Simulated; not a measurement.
KNbO₃ (cubic perovskite)

```
CELL_PARAMETERS angstrom
      3.99619     0.00000     0.00000
      0.00000     3.99619     0.00000
      0.00000     0.00000     3.99619
ATOMIC_POSITIONS crystal
  K  0.00000 0.00000 0.00000
  Nb 0.50000 0.50000 0.50000
  O  0.00000 0.50000 0.50000
  O  0.50000 0.50000 0.00000
  O  0.50000 0.00000 0.50000
```

The slice is a {210} plane (indices of the conventional cell) through the point (0.500, 0.000, 0.500) (fractional), spanned by u = [100] and v = [021] in vectors of this cell: u (4.00 Å) and v (8.94 Å, at 90° to u). It covers one period; positions are fractions (u, v).

The numbers are results of r2SCAN (plane waves to 500 eV, PAW, scalar-relativistic), not measurements. k mesh 8×8×8. Inside the PAW spheres the values are not all-electron values, and peaks at nuclei hang on which shells count as valence. KNbO3 is run without spin polarisation. KNbO3 was relaxed with its symmetry unable to fall. This is a high-temperature form of KNbO3.

Task: Around which element is the density of the highest valence band (whole band, smooth part) largest on this plane?

Result: O. Mean over a disc round each atom, of radius 0.45 times the shortest bond: O 0.118, K 0.001 e/Å³.

Task: Around which element is the density of the lowest conduction band (whole band as if filled, smooth part) largest on this plane?

Result: O. Mean over a disc round each atom, of radius 0.45 times the shortest bond: O 0.026, K 0.001 e/Å³.

Task: Sketch the density of the lowest conduction band (whole band as if filled, smooth part) on this plane as a map.

Result: 
```
|  ..            ..|
|......        ....|
|%%%%--        --%%|
|%%@@==        ==@@|
|  --::        ::--|
|......        ....|
|                  |
|                  |
|                  |
|                  |
|                  |
|                  |
|                  |
|......        ....|
|  --::        ::--|
|%%@@==        ==@@|
|%%%%--        --%%|
|......        ....|
|  ..            ..|
|  ==            ==|
```
Scale: ten equal steps from 0.000 (start of ' ') to 0.158 (end of '@'), in the order ' .:-=+*#%@'. Values: density of the lowest conduction band (whole band as if filled, smooth part) in e/Å³. The map has 9 points along u (two characters each, u = 0 at the left) and 20 along v (v = 0 in the bottom row).
